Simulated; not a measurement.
ScOF (space group P4/nmm)

```
ScOF
1.0
    7.07122     0.00000     0.00000
    3.53561     3.53561     0.00000
    0.00000     0.00000     5.02782
Sc O F
4 4 4
Direct
  0.25000   0.00000   0.70892
  0.75000   0.00000   0.70892
  0.75000   0.50000   0.29108
  0.25000   0.50000   0.29108
  0.00000   0.00000   0.50000
  0.50000   0.00000   0.50000
  0.00000   0.50000   0.50000
  0.50000   0.50000   0.50000
  0.00000   0.50000   0.00000
  0.50000   0.50000   0.00000
  0.00000   0.00000   0.00000
  0.50000   0.00000   0.00000
```

The atoms are displaced by Q × the pattern below (from a DFPT mode at M = (0.5, 0.5, 0.0), largest move 1; Q in Å), at fixed cell. It is one choice among 2 degenerate patterns. (q is in reciprocal vectors of the primitive cell; the cell shown is doubled to hold the pattern.)

| atom | x | y | z |
|---|---|---|---|
| Sc1 | 0.014 | 1.000 | 0.000 |
| Sc2 | -0.014 | -1.000 | 0.000 |
| Sc3 | 1.000 | 0.014 | 0.000 |
| Sc4 | -1.000 | -0.014 | 0.000 |

Atoms not listed stay in place.

Computed with LDA (plane waves to 420 eV, PAW, scalar-relativistic). k mesh 9×9×7 (Γ-centred), Fermi-Dirac smearing 0.05 eV. The energy includes the smearing's −TS. Stress and pressure are positive under compression. ScOF is run without spin polarisation. ScOF was relaxed with its symmetry unable to fall, and this structure is a saddle point, not a minimum: another pair of modes at M is imaginary (124i cm⁻¹). The PAW data are the program's earlier set. This structure of ScOF comes from the Materials Project and wasn't matched to a measured cell, so whether it has been observed is unchecked. The zero of ΔE is the undisplaced structure.

```csv
Q (Å),P (GPa),ΔE (eV/cell),−dE/dQ from forces (eV/Å)
-0.280,10.7,5.166,38.601
-0.233,7.3,3.536,31.327
-0.187,4.6,2.236,24.486
-0.140,2.6,1.245,18.017
-0.093,___,0.549,11.843
-0.047,0.3,___,5.871
0.000,0.0,0.000,0.000
0.047,0.3,___,-5.871
0.093,___,0.549,-11.843
0.140,2.6,1.245,-18.017
0.187,4.6,2.236,-24.486
0.233,7.3,3.536,-31.327
0.280,10.7,5.166,-38.601
```

Question: Fill in the missing entries.

Answer: 
- -0.093, P (GPa): 1.1
- -0.047, ΔE (eV/cell): 0.137
- 0.047, ΔE (eV/cell): 0.137
- 0.093, P (GPa): 1.1

(For displaced atoms, the force is minus the slope of the energy, and its curvature is a force constant, which sets phonon frequencies.)
